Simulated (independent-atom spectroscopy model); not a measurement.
Calculated thin-foil intensities (RBEB ionisation, xraylib yields and rates) for an ideal detector. Only a fixed set of main lines is modelled (Kα, Kβ; from Sc Lℓ, Lη, Lα, Lβ1-4,6,15, Lγ1-3; from Gd Mα and Mβ, which are rough), and Siegbahn partners within 80 eV are merged at their weighted mean. Lines under 0.5 % are left out. Conditions: 300 keV beam, spectrum up to 20 keV.

Task: Every element of the compound shows at least one peak. Which elements are present, and in what ratio?

```
energy (keV)  relative intensity
       1.239                60.7
       1.254                19.1
       1.272                23.6
       2.377                 1.0
       2.696                26.9
       2.834                 9.8
       2.906                 2.3
       3.001                 1.8
       3.144                0.67
       5.546                 4.2
       6.269               100.0
       6.284                 1.2
       6.940                 8.7
       6.977                44.5
       7.097                12.2
       7.116                0.98
       7.367                16.9
       8.105                 7.8
       8.413                 5.1
```

In this model the signal per atom, relative to the largest, is 0.929 for the peak at 6.269, 0.709 for the peak at 1.254, 1.00 for the peak at 2.696.

Result: Tb₄MgRh. Assignments: 1.239 Tb Mα1,2, 1.254 Mg Kα1,2, 1.272 Tb Mβ, 2.377 Rh Lℓ, 2.696 Rh Lα1,2, 2.834 Rh Lβ1, 2.906 Rh Lβ3,4, 3.001 Rh Lβ2,15, 3.144 Rh Lγ1, 5.546 Tb Lℓ, 6.269 Tb Lα1,2, 6.284 Tb Lη, 6.940 Tb Lβ4, 6.977 Tb Lβ1, 7.097 Tb Lβ3, 7.116 Tb Lβ6, 7.367 Tb Lβ2,15, 8.105 Tb Lγ1, 8.413 Tb Lγ2,3. Intensity over signal per atom gives Tb 100.0/0.929 ≈ 110, Mg 19.1/0.709 ≈ 27, Rh 26.9/1.00 ≈ 27, in the ratio 4 : 1 : 1.
